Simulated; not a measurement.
TiPbO3:
```xyz
5
Lattice="3.9666 0.0000 0.0000 0.0000 3.9666 0.0000 0.0000 0.0000 3.9666" Properties=species:S:1:pos:R:3 pbc="T T T"
Ti     1.9833     1.9833     1.9833
Pb     0.0000     0.0000     0.0000
O      1.9833     0.0000     1.9833
O      0.0000     1.9833     1.9833
O      1.9833     1.9833     0.0000
```

The unnamed program at the PBE level (PAW) gives a gap of 1.66 eV without spin–orbit coupling, maximum at X, minimum at Γ.

Task: What happens when spin–orbit coupling is switched on?

Result: The gap decreases by 0.04 eV, to 1.62 eV; maximum at X, minimum at Γ.

Task: Give the electron effective mass with spin–orbit coupling, band 1 of 2 at the edge.

Result: 1.4 along [100], 0.93 along [110], 0.73 along [111] (mₑ).

Task: Give the electron effective mass with spin–orbit coupling, band 2 of 2 at the edge.

Result: 0.47 along [100], 0.56 along [110], 0.67 along [111] (mₑ).

Task: Give the hole effective mass with spin–orbit coupling.

Result: 0.23, 0.76, 0.76 mₑ (principal values).

Space group Pm-3m (cubic perovskite). This is a known high-temperature phase of the composition, computed here at zero pressure and temperature. The cell was relaxed with PBE under the symmetry of its start; whether a distortion lowers the energy is not shown. The run is not spin-polarised.

Potentials: the earlier of the program's two PAW sets.
